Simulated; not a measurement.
Al2HgS4 (space group I-4)

```
Al2HgS4
1.0
   -2.78986     2.78986     5.11795
    2.78986    -2.78986     5.11795
    2.78986     2.78986    -5.11795
Al Hg S
2 1 4
Direct
  0.25000   0.75000   0.50000
  0.50000   0.50000   0.00000
  0.00000   0.00000   0.00000
  0.14473   0.59791   0.01310
  0.40209   0.41519   0.54683
  0.58481   0.13164   0.98690
  0.86836   0.85527   0.45317
```

The slice is a (100) plane (indices of the conventional cell) through the point (0.250, 0.750, 0.500) (fractional), spanned by u = [101] and v = [110] in vectors of this cell: u (5.58 Å) and v (10.24 Å, at 90° to u). It covers one period; positions are fractions (u, v).

Calculation: r2SCAN (plane waves to 500 eV, PAW, scalar-relativistic). k mesh 8×8×8. Near the nuclei the fields are pseudised (PAW); where an atom keeps semicore shells as valence, they peak there. Al2HgS4 was relaxed with its symmetry unable to fall. Spin-orbit coupling is left out, though Hg is heavy.

Problem. Sketch the electrostatic potential energy of an electron, from the cell's mean on this plane as a map.

Solution. 
```
|xxxxxx00446677777777664400xxxx|
|xxxx001144556666666655441100xx|
|000022333344444444444433332200|
|445555553322000000002233555555|
|77777766440000xxxx000044667777|
|888877663300xxxxxxxx0033667788|
|888877662200xxxxxxxx0022667788|
|888877662200xxxxxxxx0022667788|
|88887766440000xxxx000044667788|
|998888664433000000003344668888|
|999988775555444444445555778899|
|999988887766667777666677888899|
|999999888888777777778888889999|
|999999998888888888888888999999|
|999999998888888888888888999999|
|999999888877777777777788889999|
|999988887766554444556677888899|
|998888776644000000004466778888|
|88888877440000xxxx000044778888|
|888888662200xxxxxxxx0022668888|
|888877661100xxxxxxxx0011667788|
|888877662200xxxxxxxx0022667788|
|77777766440000xxxx000044667777|
|445555665533000000003355665555|
|000022445555554444555555442200|
|xxxx002255667777777766552200xx|
|xxxxxx00446677888877664400xxxx|
|xxxxxx00446677888877664400xxxx|
```
Scale: ten equal steps from 0.00 (start of '0') to 8.14 (end of '9'), in the order '0123456789'. Values: electrostatic potential energy of an electron, from the cell's mean, in eV. The map has 15 points along u (two characters each, u = 0 at the left) and 28 along v (v = 0 in the bottom row). Points within 0.9 Å of a nucleus are blanked (x), as the pseudised field means little there. Values under 0 eV are set to 0. The zero, the cell's mean, hangs on the PAW cores.
